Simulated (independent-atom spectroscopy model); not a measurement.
Li₅Co₂Cu₂P₄O₁₆: ion backscattering

Material: Li₅Co₂Cu₂P₄O₁₆, density 3.552 g/cm³ (from a DFT-relaxed cell). Calculated for a thin film: kinematic factor at the mean atomic weight, Rutherford cross section in the laboratory frame with L'Ecuyer screening, area = atoms × cross section. Energy loss, isotope splitting and nuclear resonances are left out, resolution is ideal, and atoms about as light as the ion give no peak.

Conditions: 2 MeV ⁴He ions, scattering angle 150°.

```
energy (keV)  assignment  relative intensity  kinematic factor  cross section (b/sr)
         169          Li                 1.3            0.0844               0.00652
         770           O                55.0            0.3848                0.0850
        1231           P                52.5            0.6156                 0.325
        1552          Co                86.6            0.7758                  1.07
        1581          Cu               100.0            0.7903                  1.24
```

Q: How do the shares of the listed intensity compare with the atomic fractions?

A: Cu: 33.9 % of the intensity, 6.9 % of the atoms; Co: 29.3 % of the intensity, 6.9 % of the atoms; O: 18.6 % of the intensity, 55.2 % of the atoms; P: 17.8 % of the intensity, 13.8 % of the atoms; Li: 0.4 % of the intensity, 17.2 % of the atoms. The Rutherford cross section grows roughly as Z².
